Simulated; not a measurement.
A starting guess for CuI:

```xyz
4
Lattice="4.4064 0.0000 0.0000 -2.2032 3.8161 0.0000 0.0000 0.0000 7.2167" Properties=species:S:1:pos:R:3 pbc="T T T"
Cu     2.2032     1.2720     0.0000
Cu     0.0000     2.5441     3.6084
I      2.2032     1.2720     4.5119
I      0.0000     2.5441     0.9035
```

Question: What pressure does the unnamed program at the PBEsol level (PAW) find here?

Answer: -4.9 GPa.

Question: Cell and atoms are relaxed under the start's symmetry. What changes?

Answer: The volume shrinks by 13.7 % and the energy changes by -74 meV/atom; space group P6_3mc. Structure at the end of this first relaxation, on a coarse k-mesh:
```xyz
4
Lattice="4.1875 0.0000 0.0000 -2.0937 3.6265 0.0000 0.0000 0.0000 6.8980" Properties=species:S:1:pos:R:3 pbc="T T T"
Cu     2.0937     1.2088    -0.0077
Cu     0.0000     2.4176     3.4413
I      2.0937     1.2088     4.3203
I      0.0000     2.4176     0.8713
```

The cell is a constructed one: a structure type filled with these elements; the Crystallography Open Database files this formula in space group No. 186, but the cells were not matched. It is not the phase usual at ambient conditions (space group No. 216). The PBEsol relaxation kept the symmetry of its start; whether a distortion lowers the energy is not shown. The run is not spin-polarised. Scalar-relativistic: spin–orbit coupling is off unless named, which matters more the heavier the elements.

Potentials: the later of the program's two PAW sets.
